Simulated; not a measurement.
Input deck for the program, then the block of the output on the nuclei.

The cell is a structure deposited in the COD whose atoms were relaxed with PBE, the cell held.

```yaml
crystal:
  lattice:
    - [3.5158, 2.0298480764, 5.5050333333]
    - [-3.5158, 2.0298480764, 5.5050333333]
    - [0.0, -4.0596961528, 5.5050333333]
  atoms:
    - { symbol: La, position: [0.0, 0.0, 0.0] }
    - { symbol: Al, position: [0.0, 0.0, 0.5] }
    - { symbol: Al, position: [0.5, 0.0, 0.0] }
    - { symbol: Al, position: [0.0, 0.5, 0.0] }
    - { symbol: H, position: [0.3194852071, 0.7142829983, 0.3194852071] }
    - { symbol: H, position: [0.3194852071, 0.3194852071, 0.7142829983] }
    - { symbol: H, position: [0.7142829983, 0.3194852071, 0.3194852071] }
    - { symbol: H, position: [0.6805147929, 0.2857170017, 0.6805147929] }
    - { symbol: H, position: [0.2857170017, 0.6805147929, 0.6805147929] }
    - { symbol: H, position: [0.6805147929, 0.6805147929, 0.2857170017] }
    - { symbol: As, position: [0.3164716133, 0.3164716133, 0.3164716133] }
    - { symbol: As, position: [0.6835283867, 0.6835283867, 0.6835283867] }
    - { symbol: O, position: [0.5818354255, 0.5818354255, 0.5818354255] }
    - { symbol: O, position: [0.4181645745, 0.4181645745, 0.4181645745] }
    - { symbol: O, position: [0.1487978789, 0.5409238864, 0.1487978789] }
    - { symbol: O, position: [0.1487978789, 0.1487978789, 0.5409238864] }
    - { symbol: O, position: [0.5409238864, 0.1487978789, 0.1487978789] }
    - { symbol: O, position: [0.8512021211, 0.4590761136, 0.8512021211] }
    - { symbol: O, position: [0.4590761136, 0.8512021211, 0.8512021211] }
    - { symbol: O, position: [0.8512021211, 0.8512021211, 0.4590761136] }
    - { symbol: O, position: [0.260954863, 0.8897253234, 0.260954863] }
    - { symbol: O, position: [0.260954863, 0.260954863, 0.8897253234] }
    - { symbol: O, position: [0.8897253234, 0.260954863, 0.260954863] }
    - { symbol: O, position: [0.739045137, 0.1102746766, 0.739045137] }
    - { symbol: O, position: [0.1102746766, 0.739045137, 0.739045137] }
    - { symbol: O, position: [0.739045137, 0.739045137, 0.1102746766] }
kpoints:
  mp_grid: { grid: [4, 4, 4] }
scf:
  occupations: { method: fermi_dirac, width: 0.02 }
hamiltonian:
  xc: r2scan
  pseudopotentials: { kind: paw }
output:
  forces: true
  stress: true
  populations: true
  efg:
    quadrupole_moments_barn: { La: 0.206, Al: 0.1466, H: 0.00285783, As: 0.311, O: -0.02558 }
    contact_densities: true
  write_density: true
  write_potential: true
  elf: true
  volumetric_format: npy
```

```sh
dft run input.yaml --threads 1 --pin off --max-ram 2560MiB --backend cpu --events-out ev --progress --plain --runs-dir out
```

Of the output, the block on the nuclei alone is shown; the set-up, the SCF iterations, energies, forces and stress are cut. One atom of each set with nearly equal values is shown.

```
--- PAW observables at the nuclei: V_zz in 10²¹ V/m², potentials from the cell's mean, atoms counted from 1 ---
  atom   1  La V_zz =    +0.298697   η = 0.0000   by run symmetry: allowed   C_q = +1.4878 MHz
            electrostatic potential = -9870.820406 V   contact ρ = 2245797.826489 e/Å³
  atom   2  Al V_zz =    +0.932629   η = 0.1262   by run symmetry: allowed   C_q = +3.3060 MHz
            electrostatic potential = -1228.780257 V   contact ρ = 10060.108173 e/Å³
  atom   5  H  V_zz =    +2.680367   η = 0.0661   by run symmetry: allowed   C_q = +0.1852 MHz
            electrostatic potential = -40.696616 V   contact ρ = 2.678111 e/Å³
  atom  11  As V_zz =    -4.573727   η = 0.0000   by run symmetry: allowed   C_q = -34.3942 MHz
            electrostatic potential = -4512.324170 V   contact ρ = 235248.922085 e/Å³
  atom  13  O  V_zz =   +13.264297   η = 0.0000   by run symmetry: allowed   C_q = -8.2043 MHz
            electrostatic potential = -623.082998 V   contact ρ = 2153.794211 e/Å³
  atom  15  O  V_zz =   +12.892190   η = 0.4508   by run symmetry: allowed   C_q = -7.9741 MHz
            electrostatic potential = -622.981712 V   contact ρ = 2151.765625 e/Å³
  atom  21  O  V_zz =    +9.375656   η = 0.6447   by run symmetry: allowed   C_q = -5.7990 MHz
            electrostatic potential = -622.935470 V   contact ρ = 2149.067568 e/Å³
```

The run took 61 s of wall time (61 s of CPU time) and 1.2 GiB at its peak, on 1 thread of Arm Neoverse V2 (aarch64; 8 cores open to the job, memory cap 2.5 GiB, no GPU), a shared host with a load of 0.6 a core.

The largest force is 0.7 eV/Å, so the atoms aren't at the calculated equilibrium and relaxing them would move these values. Without spin–orbit coupling (the program notes it for La) the gradients can shift by some per cent, and by up to a factor of two, as the program warns. With these PAW files V_zz is typically within 2 to 3 % of all-electron values, but misses above 10 % occur on Al. The entry's hydrogen positions were far off; the other atoms hardly move on relaxation.
